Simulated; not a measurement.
Property card for two-dimensional Fe$_{2}$OTe$_{2}$

Fe2OTe2:
```yaml
crystal:
  lattice:
    - [3.86511, 0.00000, 0.00000]
    - [0.00000, 3.86511, 0.00000]
    - [0.00000, 0.00000, 34.00000]
  atoms:
    - { symbol: O, position: [0.00000, 0.00000, 0.50000] }
    - { symbol: Fe, position: [0.50000, 0.00000, 0.50000] }
    - { symbol: Fe, position: [0.00000, 0.50000, 0.50000] }
    - { symbol: Te, position: [0.50000, 0.50000, 0.55594] }
    - { symbol: Te, position: [0.50000, 0.50000, 0.44406] }
```
The run is spin-polarised; directions of the spins, atom by atom: 0 ↑ ↑ 0 0.
Free-standing layer in the xy plane with vacuum along z and no interaction between images.

Method: the unnamed program at the PBE level (PAW). Lattice and atoms are relaxed at this level; other levels are named.

**Structure**

```
Item                                         Value
-------------------------------------  -----------
In-plane lattice                       a = 3.865 Å
Distance between the outermost nuclei       3.80 Å
```

**Electronic structure**

```
Item                    Result
--------------------  --------
Electronic character  metallic
Work function          4.62 eV
```

**Magnetism**

```
Quantity                  Result
--------------  ----------------
Magnetic order     ferromagnetic
Net moment      1.03 μB per atom
```

Space group P4/mmm (V2Se2O-type). The layer was typed in or built on a layer type; whether it exists free-standing was not checked. The PBE relaxation kept the symmetry of its start; whether a distortion lowers the energy is not shown. The final state is ferromagnetic, chosen from 3 collinear starts compared on coarse meshes (ties went to the first, and starts can fall back to one state), not a proven ground state. No Hubbard U is applied. The compound may be a true metal, but semilocal functionals without U, or a wrong spin order, can also close a gap. Scalar-relativistic: spin–orbit coupling is off unless named, which matters more the heavier the elements.

Potentials: the later of the program's two PAW sets.
